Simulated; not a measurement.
An input:

Input:
```yaml
crystal:
  lattice:
    - [-2.7277435887, 2.7277435887, 1.5344250925]
    - [2.7277435887, -2.7277435887, 1.5344250925]
    - [2.7277435887, 2.7277435887, -1.5344250925]
  atoms:
    - { symbol: Ga, position: [0.25, 0.75, 0.5] }
    - { symbol: Sb, position: [0.0, 0.0, 0.0] }
kpoints:
  mp_grid: { grid: [15, 15, 15] }
basis: { xc_grid: 2 }
hamiltonian:
  xc: pbesol
  pseudopotentials: { kind: paw }
scf:
  occupations: { method: gaussian, width: 0.05 }
relax:
  f_tol: 0.002
  max_steps: 60
  cell: { stress_tol: 0.008 }
output: { eigenvalues: true }
```

Task: How many symmetry operations and irreducible k-points will the run report?

Result: 8 operations, 288 of 3375 k-points.

Task: With a cutoff of 420 eV, how many plane waves at Γ?

Result: 877.

It took very roughly 2.3 core-minutes on shared server cores.

Space group I-4m2. The first step of the workflow began from a Materials Project structure, measured or hypothetical; the Crystallography Open Database copy checked does not list it. It is not the phase usual at ambient conditions (space group No. 216). The cell was relaxed with PBEsol under the symmetry of its start; whether a distortion lowers the energy is not shown. Spin–orbit coupling is left out wherever it is not named.

Potentials: the later of the program's two PAW sets.

The program is a plane-wave DFT code.
